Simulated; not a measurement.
ZnPt:
```cif
data_PtZn
_chemical_formula_sum 'Zn1 Pt1'
_space_group_name_H-M_alt 'P4/mmm'
_space_group_IT_number 123
_space_group_name_Hall '-P 4 2'
_cell_length_a 2.87695
_cell_length_b 2.87695
_cell_length_c 3.52649
_cell_angle_alpha 90.000
_cell_angle_beta 90.000
_cell_angle_gamma 90.000
loop_
_atom_site_label
_atom_site_type_symbol
_atom_site_symmetry_multiplicity
_atom_site_Wyckoff_symbol
_atom_site_fract_x
_atom_site_fract_y
_atom_site_fract_z
_atom_site_occupancy
Zn1 Zn 1 d 0.50000 0.50000 0.50000 1
Pt1 Pt 1 a 0.00000 0.00000 0.00000 1
```

Relaxed with PBE.

Task: Tabulate the valence density and the electron localisation function along the shortest Zn–Pt contact (2.69 Å), PBE in a plane-wave PAW code.

Result: 

```tsv
distance from Zn (Å)	density (e/Å³)	ELF
0.27	20.95	0.00
0.40	8.62	0.01
0.54	3.09	0.04
0.67	1.29	0.12
0.81	0.69	0.18
0.94	0.42	0.19
1.08	0.32	0.19
1.21	0.29	0.24
1.35	0.32	0.28
1.48	0.42	0.30
1.62	0.63	0.32
1.75	1.09	0.39
1.88	2.15	0.49
2.02	3.98	0.59
2.15	6.34	0.65
2.29	8.69	0.68
2.42	10.52	0.68
```

The density is the valence pseudo-density with augmentation charge, so density and ELF within about 1 Å of a nucleus are not all-electron values.

The workflow started from a Materials Project entry (that database holds measured and hypothetical structures alike); the Crystallography Open Database files this formula in space group No. 123, but the cells were not matched. Its standing as an ambient phase is unchecked. The PBE relaxation kept the symmetry of its start; of distortions, only those at the zone centre were tested. The run is not spin-polarised. Scalar-relativistic: spin–orbit coupling is off unless named, which matters more the heavier the elements.

Potentials: the later of the program's two PAW sets.
